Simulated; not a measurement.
ZnCu$_{2}$SnS$_{4}$:
Space group I-4 (No. 82); a = 5.414 Å, b = 5.414 Å, c = 10.821 Å, α = 90.00°, β = 90.00°, γ = 90.00°

```json
[
 {"atom": "Cu", "site": "2a", "symmetry": "-4..", "x": "0.0000", "y": "0.0000", "z": "0.0000"},
 {"atom": "Cu", "site": "2c", "symmetry": "-4..", "x": "0.0000", "y": "0.5000", "z": "0.2500"},
 {"atom": "Zn", "site": "2d", "symmetry": "-4..", "x": "0.5000", "y": "0.0000", "z": "0.2500"},
 {"atom": "Sn", "site": "2b", "symmetry": "-4..", "x": "0.0000", "y": "0.0000", "z": "0.5000"},
 {"atom": "S", "site": "8g", "symmetry": "1", "x": "0.2578", "y": "0.2643", "z": "0.3709"}
]
```
(The calculation used a cell of 8 atoms; values per cell refer to that cell.)

Relaxed at zero pressure with DFT-r²SCAN with PAW potentials.

### Question
The volume is lowered by 6 % and shape and atoms relax at that volume. What pressure results, and how do the axes share the change?

### Answer
5.5 GPa; a -2.1 %, b -2.1 %, c -2.0 %; the energy rises by 19 meV/atom.

### Question
The gap sampled on the k-mesh is 0.47 eV before. And after?

### Answer
0.67 eV.

### Question
Give the new structure.

### Answer

Space group I-4 (No. 82); a = 5.302 Å, b = 5.302 Å, c = 10.606 Å, α = 90.00°, β = 90.00°, γ = 90.00°

| atom | site | symmetry | x | y | z |
|---|---|---|---|---|---|
| Cu | 2a | -4.. | 0.0000 | 0.0000 | 0.0000 |
| Cu | 2c | -4.. | 0.0000 | 0.5000 | 0.2500 |
| Zn | 2d | -4.. | 0.5000 | 0.0000 | 0.2500 |
| Sn | 2b | -4.. | 0.0000 | 0.0000 | 0.5000 |
| S | 8g | 1 | 0.2592 | 0.2661 | 0.3703 |

The phase is kept; no other phase was compared at this pressure.

Symmetry was held in the r²SCAN relaxation. No spin polarisation was allowed. Scalar-relativistic: spin–orbit coupling is off unless named, which matters more the heavier the elements.

Potentials: the later of the program's two PAW sets.
